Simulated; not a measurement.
A distorted cell of ZrN (rock salt):

```xyz
2
Lattice="0.0000 2.2976 2.2976 2.2976 0.0000 2.2976 2.2976 2.2976 0.0000" Properties=species:S:1:pos:R:3 pbc="T T T"
N      0.0000     0.0000     0.0333
Zr     2.2976     2.2976     2.2925
```

Calculation: PBE (plane waves to 420 eV, PAW, scalar-relativistic). k mesh 17×17×17 (Γ-centred), Fermi-Dirac smearing 0.05 eV. Stress and pressure are positive under compression. With partly filled bands, energies and forces of such displacements shift with the k mesh and the smearing. The PAW data are the program's earlier set. ZrN is run without spin polarisation. ZrN was relaxed with its symmetry unable to fall.

What forces act on the atoms (eV/Å, Cartesian)?


```tsv
atom	Fx	Fy	Fz
N1	0.000	0.000	-0.388
Zr2	0.000	0.000	0.388
```

Give the stress tensor in GPa and the pressure.


```
    0.0      0.0      0.0
    0.0      0.0      0.0
    0.0      0.0      0.4
```
The pressure, a third of the trace, is 0.2 GPa.

(For displaced atoms, the force is minus the slope of the energy, and its curvature is a force constant, which sets phonon frequencies.)
